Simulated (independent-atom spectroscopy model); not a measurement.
Simulated for a thin specimen: atoms × partial cross section (first Born approximation, Dirac-Hartree-Slater continuum), single scattering, no white lines or giant resonances. Listed are K, p, d and f edges from 35 to 3200 eV; where a pair is split by more than 0.35 of the window only the lower edge is given, and overlap of windows is ignored. Conditions: 300 keV beam, collection semi-angle 10 mrad, window 50 eV.

**Question.** Which composition gives this spectrum?

```
edge (eV)  relative intensity
      134               100.0
      202                51.4
      270                12.7
      361                 8.4
      532                11.2
     1940                0.33
     2371                0.18
```

In this model the signal per atom, relative to the largest, is 1.00 for the peak at 134, 0.514 for the peak at 202, 0.0373 for the peak at 532.

A. SrNbO₃
B. Sr₄Nb₅O₁₅
C. Sr₄Nb₂O₉
D. SrNb₆O₁₆

**Answer.** A. Assignments: 134 Sr M4,5, 202 Nb M4,5, 270 Sr M2,3, 361 Nb M2,3, 532 O K, 1940 Sr L3, 2371 Nb L3. Intensity over signal per atom gives Sr 100.0/1.00 ≈ 100, Nb 51.4/0.514 ≈ 100, O 11.2/0.0373 ≈ 300, in the ratio 1 : 1 : 3.
